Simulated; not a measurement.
With the unnamed program at the PBEsol level (PAW), YbSi2Rh2 in the tetragonal phase (I4/mmm; Yb on 2a, Si on 4e, Rh on 4d) relaxes to a = 4.013 Å, c = 9.906 Å. Its formation energy from the elements is -1.09 eV/atom, with no fitted shifts.

Electronic character: metallic (no gap). Gap from PBEsol with spin–orbit coupling: none (metallic).

An equation-of-state fit gives a bulk modulus of 149 GPa. The highest mode at Γ lies at 452 cm^-1.

The first step of the workflow began from a Materials Project structure, measured or hypothetical; the Crystallography Open Database copy checked does not list it. Whether it is the stable phase at ambient conditions was not checked. The PBEsol relaxation kept the symmetry of its start; of distortions, only those at the zone centre were tested. No spin polarisation was allowed. The 4f shell is in the valence. No Hubbard U is applied. As this level gives no gap, phonon frequencies hold no LO–TO term and depend on the k-mesh and smearing (Fermi–Dirac, 0.1 eV here). The references are the lowest solids computed at this level, not always the standard phases. Scalar-relativistic: spin–orbit coupling is off unless named, which matters more the heavier the elements.

Potentials: the later of the program's two PAW sets.
